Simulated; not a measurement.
## Screening candidate structures of Hf₄B₃

All numbers below come from DFT PBE, scalar-relativistic, plane waves, PAW. The screen uses 420 eV, coarse Γ-centred meshes (up to 0.6 Å⁻¹ on the start cell), Gaussian smearing of 0.2 eV, tolerances of 0.08 eV/Å and 0.8 GPa and 16 steps at most, with the symmetry of each start kept. No spin polarisation. Energies are free energies per atom, good to about 0.1 eV/atom between metallic cells, end volumes are rough, and groups of ends are read at 0.1 Å.

The candidates are structure types from databases with the species swapped, cells proposed by chemical analogy and random cells on Wyckoff sites, with guessed sizes.

```
 #                    made from                            sites  V start (Å³/atom)
 1            Al4C3 cell (R-3m)              Hf 6c, 6c; B 6c, 3a               11.8
 2         random sites (Pm-3m)                  Hf 3c, 1b; B 3d               17.9
 3        random sites (P6/mmm)              Hf 2d, 2e; B 2c, 1a               14.8
 4           Ti4H3 cell (P-42m)              Hf 4n; B 1a, 1c, 1d               14.1
 5          random sites (Cmmm)                  Hf 8m; B 4k, 2b               15.7
 6          Ti3O4 cell (I4/mmm)              Hf 4c, 4e; B 4d, 2b               12.8
 7  proposed by analogy (I-43d)                    Hf 16c; B 12a               13.8
 8        random sites (P4/mmm)                  Hf 4i; B 2f, 1b               17.3
 9        random sites (P6/mmm)              Hf 3g, 1b; B 2d, 1a               15.2
10   proposed by analogy (R-3m)              Hf 6c, 6c; B 6c, 3b               13.8
11            Ni3O4 cell (Cmmm)              Hf 4h, 4i; B 4f, 2a               15.2
12        random sites (P4/mmm)          Hf 1a, 2g, 1d; B 2f, 1b               16.6
13  proposed by analogy (P-3m1)  Hf 2d, 2c, 2c, 2d; B 2d, 2d, 2d               14.1
14          random sites (P4mm)          Hf 1b, 1a, 2c; B 1b, 2c               17.7
15          Ge3As4 cell (P-43m)                      Hf 4e; B 3d               15.5
16  proposed by analogy (Pm-3m)                  Hf 1a, 3c; B 3d               13.8
17          Nb4N3 cell (I4/mmm)              Hf 4c, 4e; B 4d, 2a               13.0
18         random sites (P-62m)              Hf 1a, 3g; B 2e, 1b               15.8
19         Zr4Al3 cell (P6/mmm)                  Hf 2e, 2d; B 3f               17.5
20         random sites (Im-3m)                      Hf 8c; B 6b               15.7
21         random sites (P-6m2)                  Hf 3j, 1a; B 3k               16.4
22          random sites (Cmmm)                  Hf 8n; B 4h, 2c               16.4
23            W3N4 cell (Pm-3m)                  Hf 1b, 3d; B 3c               11.8
24           Nb3S4 cell (P-3m1)              Hf 2d, 2d; B 2c, 1b               12.7
25        random sites (P6/mmm)                  Hf 3f, 1a; B 3g               16.9
26        random sites (P6/mmm)              Hf 3f, 1a; B 2e, 1b               16.1
27        random sites (I4/mmm)                  Hf 8h; B 4c, 2a               14.8
```

**Question.** What does the screen give?

**Answer.** The lowest end has space group P-3m1 (No. 164) and 14.5 Å³/atom; only candidate 13 reaches it. The lowest start before relaxing, candidate 13, is that one.

```csv
#,E start (eV/atom),E end (eV/atom),end group,V end (Å³/atom),finished,same end as
13,0.01,0.00,P-3m1,14.5,yes,-
7,0.51,0.20,I-43d,14.8,yes,-
6,0.57,0.22,I4/mmm,15.8,yes,-
17,0.52,0.22,I4/mmm,15.8,yes,6
11,0.50,0.23,Cmmm,15.9,yes,-
16,0.40,0.25,Pm-3m,15.8,yes,-
23,1.01,0.25,Pm-3m,15.7,yes,16
10,0.42,0.26,R-3m,15.8,yes,-
24,1.26,0.59,P-3m1,16.1,yes,-
1,2.09,0.59,R-3m,17.6,yes,-
20,0.62,0.60,Im-3m,14.9,yes,-
22,1.52,0.82,Cmmm,16.8,yes,-
21,7.47,0.87,P-6m2,15.4,stopped early,-
19,1.16,0.91,P6/mmm,14.5,yes,-
5,1.97,1.10,Cmmm,17.4,yes,-
14,4.01,1.11,P4mm,15.7,yes,-
15,1.45,1.13,P-43m,19.2,yes,-
4,1.88,1.23,P-42m,18.9,yes,-
27,1.69,1.32,I4/mmm,18.4,yes,-
8,3.32,1.57,P4/mmm,18.2,yes,-
2,2.03,1.98,Pm-3m,19.9,yes,-
18,4.52,1.99,P6/mmm,26.1,yes,-
25,2.80,2.19,P6/mmm,20.4,yes,-
26,5.37,2.23,P6/mmm,32.0,yes,-
3,4.67,2.24,P6/mmm,18.3,yes,-
12,5.51,2.34,P4/mmm,21.6,yes,-
9,5.25,2.52,P6/mmm,28.1,yes,-
```

Energies count from the lowest end; groups are read at 0.1 Å. Cells stopped early, at the step cap or the time limit, are upper bounds. Ends are matched loosely, so a merged end can be a slightly distorted copy, and ends listed apart can be strained forms of one structure.

These runs have no spin–orbit coupling, which can matter for Hf. The runs shown took about 20 CPU minutes on AMD EPYC 7R43 64-Core Processor (Zen 3), a shared host. Some candidate types were left out of the draw beforehand, so a known form may be missing.
